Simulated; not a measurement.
**Settings compared: RbGeCl3**

Run with:

```bash
dft run input.yaml --threads 1 --pin off --max-ram 2560MiB --backend cpu --events-out ev --progress --plain --runs-dir out
```

Input:

```yaml
crystal:
  lattice:
    - [7.937001, 0.0, 0.0]
    - [0.0, 6.896686, 0.0]
    - [-1.621332, 0.0, 5.530196]
  atoms:
    - { symbol: Ge, position: [0.1205, 0.25, 0.0738] }
    - { symbol: Ge, position: [0.8795, 0.75, 0.9262] }
    - { symbol: Cl, position: [0.1256, 0.25, 0.6761] }
    - { symbol: Cl, position: [0.8744, 0.75, 0.3239] }
    - { symbol: Cl, position: [0.3233, 0.0062, 0.1878] }
    - { symbol: Cl, position: [0.6767, 0.5062, 0.8122] }
    - { symbol: Cl, position: [0.6767, 0.9938, 0.8122] }
    - { symbol: Cl, position: [0.3233, 0.4938, 0.1878] }
    - { symbol: Rb, position: [0.7057, 0.25, 0.3257] }
    - { symbol: Rb, position: [0.2943, 0.75, 0.6743] }
  symmetry: { tolerance: 0.0003 }
kpoints:
  mp_grid: { grid: [3, 3, 3], shift: [0, 0, 0] }
magnetization:
  spin_polarized: false
scf:
  occupations: { method: fermi_dirac }
hamiltonian:
  pseudopotentials: { kind: paw }
  xc: pbe
basis:
  ecutwfc: 420
output:
  forces: true
  stress: true
  eigenvalues: true
  write_density: true
  write_potential: true
  elf: true
  volumetric_format: npy
```

Origin of the cell: a database entry, scaled a little.

The smearing width isn't typed, so it takes its default of 0.1 eV.

Output of this run (shortened):

```
Pseudopotentials: kind: paw
Pseudopotential: Ge, paw, valence charge 14, recommended cutoff 420 eV (normal), Ge.paw
Pseudopotential: Cl, paw, valence charge 7, recommended cutoff 420 eV (normal), Cl.paw
Pseudopotential: Rb, paw, valence charge 9, recommended cutoff 420 eV (normal), Rb.paw
Functional definition: PBE
  exchange = pbe_x(kappa = kappa, mu = beta*pi^2/3)
  correlation = pbe_c(beta = beta)
Crystal: 10 atoms, lattice volume = 302.717 Å³
Basis set: ecut = 420 eV, 5907 PW (Γ), exchange–correlation on 108×96×80 points (8 copies of the dense FFT grid, shifted against one another)
Bands: 54, of which v1, the nominal top of the filled ones, is band 44 counted from 1 (43 counted from 0)
Symmetry: 4 space group operations
Space group: P21/m (ITA 11), of the structure as read, at distance tolerance 2.0e-3 Å
[… 7 lines left out …]
Initial density: superposition of atomic densities (neutral atoms: chi_scale 0, normalization atom), corrected by the library's trained network
Functional: x = pbe(κ = 0.804, μ = 0.219515), c = pbe(β = 0.066725)
SCF iter   1: F=—  HF=-21614.862096 eV  Δρ=8.11e-4  dr2=1.35e-3
SCF iter   2: F=—  HF=-21614.860430 eV  Δρ=4.55e-4  dr2=4.81e-4
SCF iter   3: F=—  HF=-21614.860864 eV  Δρ=1.14e-4  dr2=3.96e-5
SCF iter   4: F=—  HF=-21614.860887 eV  Δρ=5.05e-5  dr2=7.37e-6
SCF iter   5: F=—  HF=-21614.860890 eV  Δρ=1.44e-5  dr2=7.95e-7
SCF iter   6: F=-21614.860890 eV  HF=-21614.860890 eV  Δρ=4.43e-6  dr2=5.64e-8
SCF 1 converged in 6 iterations: F = -21614.860890 eV  dr2 = 5.64e-8
SCF converged after 6 iterations
Free energy (F): -21614.860890 eV
Harris-Foulkes:  -21614.860890 eV  (|F-HF|=3.15e-8)
Internal energy: -21614.860890 eV  (E = F + TS)
E sigma→0 (E₀):  -21614.860890 eV
Entropy (-TS):   -0.000000 eV (-0.000 meV/atom)
Fermi energy:    4.264339 eV
--- Per-component energies (eV) ---
  E_band       = -736.448230
  E_kinetic    = 1574.133219
  E_local      = -8860.919345  (includes V_loc(G=0)·N_el)
  E_nonlocal   = 1347.148974
  E_hartree    = 3501.445832
  E_xc         = -1056.269517
  E_vxc        = -1135.973323  (∫ρ·V_xc dr)
  E_paw        = -13222.233046  (= ΣΔE_a)
  E_vpaw       = -663.721059  (= ΣTr[D̂ρ^β])
  E_aug_tail   = 0.001199  (compensation charges beyond the density's cutoff)
  E_ewald      = -4898.168206
  E_smearing   = -0.000000  (= −TS)
  Σ components = -21614.860890   (vs F -21614.860890, Δ=0.00e0)
--- Forces (eV/Å), atoms counted from 1 ---
  atom   1  Ge    -0.588875     0.000000     0.179917
  atom   2  Ge     0.588875    -0.000000    -0.179917
  atom   3  Cl     0.100726    -0.000000    -0.454179
[… 2 lines left out …]
  atom   6  Cl    -0.253439    -0.358537    -0.135852
  atom   7  Cl    -0.253439     0.358537    -0.135852
  atom   8  Cl     0.253439     0.358537     0.135852
  atom   9  Rb     0.031498    -0.000000    -0.007090
  atom  10  Rb    -0.031498     0.000000     0.007090
  max |Σ_I F_I| component: 5.55e-17 eV/Å
--- Stress (GPa, compression-positive) ---
        1.913566      -0.000000       0.127071
       -0.000000       2.469880      -0.000000
        0.127070      -0.000000       2.326187
  P = ⅓ Tr σ = 2.2365 GPa (22.365 kbar)
```

The same input was run again with these changes:

1. `scf.n_extra_bands` default → 4; `scf.mixing.algorithm` default → anderson; `scf.mixing.beta` default → 0.1
2. `scf.occupations.method` fermi_dirac → cold; `scf.occupations.width` default → 0.001; `scf.eigensolver.kind` default → davidson; `hamiltonian.xc` pbe → rpbe
3. `kpoints.mp_grid.grid` [3, 3, 3] → [4, 4, 4]; `scf.occupations.width` default → 0.05
4. `hamiltonian.hubbard` default → { sites: [{ species: Rb, l: p, u_eff: 20.0 }] }; `scf.max_iter` default → 80

```
 run        end  SCF iterations  P (GPa)  max force component (eV/Å)  moment (μB)  ΔE(σ→0) (meV/atom)
base  converged               6     2.24                       0.589            –                   0
   1  converged              11     2.24                       0.589            –                0.00
   2  converged               7     3.91                       0.659            –                   –
   3  converged               6     2.25                       0.592            –                0.71
   4  converged               9     4.48                       0.338            –                   –
```

Energies are compared only where functional, datasets, charge and starting cell are the same.

Not properties of the system: run 4 (an enormous U).


Time of the base run: 15 s on 1 thread of Arm Neoverse V1, on a shared host, peak memory 0.52 GiB, from the program's own first density.
